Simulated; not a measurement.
IrRu3: rattling a relaxed structure

The structure comes from a generated guess, relaxed at this level; another structure or a mixture of phases may lie lower.

Level of theory: DFT PBE, scalar-relativistic, plane waves, PAW. Plane waves to 420 eV, a k mesh through Γ of 18×18×6 on the computed 4-atom cell and Gaussian smearing (0.10 eV); no spin polarisation.

The cell below (4 atoms, space group P-6m2 (No. 187)) is relaxed within its symmetry.

```cif
data_structure
_symmetry_space_group_name_H-M 'P 1'
_symmetry_Int_Tables_number 1
_cell_length_a 2.7286
_cell_length_b 2.7286
_cell_length_c 8.6480
_cell_angle_alpha 90.000
_cell_angle_beta 90.000
_cell_angle_gamma 120.000
_cell_volume 55.76
loop_
_atom_site_label
_atom_site_type_symbol
_atom_site_fract_x
_atom_site_fract_y
_atom_site_fract_z
_atom_site_occupancy
Ru1 Ru 0.33333 0.66667 0.50000 1
Ru2 Ru 0.66667 0.33333 0.25493 1
Ru3 Ru 0.66667 0.33333 0.74507 1
Ir1 Ir 0.33333 0.66667 0.00000 1
```

For the test a repeat of it with 8 atoms (edges 2.73, 4.73, 8.65 Å) was strained at random (σ = 1.5 % a component), the atoms were moved at random (σ = 0.05 Å), and all was relaxed again on a coarse 8×6×4 mesh (in the run’s order of axes) with 0.20 eV smearing, with no symmetry imposed.

Spin–orbit coupling, which can matter for Ir, is left out.

Q: Does it come back?

A: It returns, within 1 meV/atom of the unmoved cell on that mesh and with the same symmetry when read at 0.1 Å. No instability shows in this cell; modes of other wave vectors, which need another repeat, aren't tested.

Wall-clock times, where recorded: PBE single point (8 atoms), 17 s; PBE cell relaxation (2 runs, 4 to 8 atoms), 74 s to 4 min each. They ran on one thread of Intel Xeon 6975P-C (Granite Rapids). Launch command: `dft run input.yaml --threads 1 --pin off --max-ram 2560MiB --backend cpu --events-out ev --progress --plain --runs-dir out`. This isn't a like-for-like benchmark. The hosts were shared, so the times are rough. The program was a development build.
